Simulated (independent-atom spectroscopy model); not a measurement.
## Dy₂Ga₉Ir₃: ion backscattering

Material: Dy₂Ga₉Ir₃, density 11.035 g/cm³ (from a DFT-relaxed cell). Simulated ion backscattering from a thin film (Rutherford cross sections with L'Ecuyer screening, mean atomic weights, no energy loss or resonances); ideal resolution, and atoms about as light as the ion give no peak.

Conditions: 0.2 MeV ¹H ions, scattering angle 150°.

```
energy (keV)  assignment  relative intensity  kinematic factor  cross section (b/sr)
       189.5          Ga                51.6            0.9475                  34.9
       195.4          Dy                49.8            0.9771                   151
       196.1          Ir               100.0            0.9806                   203
```

Q: How do the shares of the listed intensity compare with the atomic fractions?

A: Ir: 49.7 % of the intensity, 21.4 % of the atoms; Ga: 25.6 % of the intensity, 64.3 % of the atoms; Dy: 24.7 % of the intensity, 14.3 % of the atoms. The Rutherford cross section grows roughly as Z².
